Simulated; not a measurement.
# Data sheet: LiSn (DFT)

LiSn:
```
CELL_PARAMETERS angstrom
      5.16314     0.00000     0.00000
      0.00000     3.22838     0.00000
     -2.11763     0.00000     7.51224
ATOMIC_POSITIONS crystal
  Li 0.73772 0.50000 0.67185
  Li 0.26228 0.50000 0.32815
  Li 0.50000 0.50000 0.00000
  Sn 0.75256 0.00000 0.33881
  Sn 0.24744 0.00000 0.66119
  Sn 0.00000 0.00000 0.00000
```

Space group P2/m (No. 10); conventional cell a = 5.163 Å, b = 3.228 Å, c = 7.805 Å, α = γ = 90.00°, β = 105.74°.

Method: DFT-PBE with PAW potentials. Geometry: relaxed at this level of theory. Other levels are named where they apply.

Cell and energy:

| Property | Value |
|---|---|
| Volume per atom | 20.87 Å³ |
| Density | 5.00 g/cm³ |
| Formation energy from the elements (no fitted shifts) | -32 kJ/mol-atom |

Electronic structure:

| Property | Value |
|---|---|
| Electronic character | metallic (no gap) |
| Density of states at the Fermi level | 0.29 states/eV per atom (mean over ±0.08 eV) |
| Gap with spin–orbit coupling | none (metallic) |

Mechanics:

| Property | Result |
|---|---|
| Bulk modulus (Birch–Murnaghan fit) | 33.9 GPa |
| Pressure derivative B′ | 4.2 |

Charges:

| Quantity | Result |
|---|---|
| Bader charges | Li +0.84 to +0.85, Sn -0.91 to -0.81 e |

The first step of the workflow began from a Materials Project structure, measured or hypothetical; the Crystallography Open Database files this formula in space group No. 10, but the cells were not matched. Its standing as an ambient phase is unchecked. The PBE relaxation kept the symmetry of its start; whether a distortion lowers the energy is not shown. Axis ratios of metals converge slowly with the k-mesh, so a and c are less sure than the volume. The references are the lowest solids computed at this level, not always the standard phases. Spin–orbit coupling is left out wherever it is not named.

Potentials: the later of the program's two PAW sets.
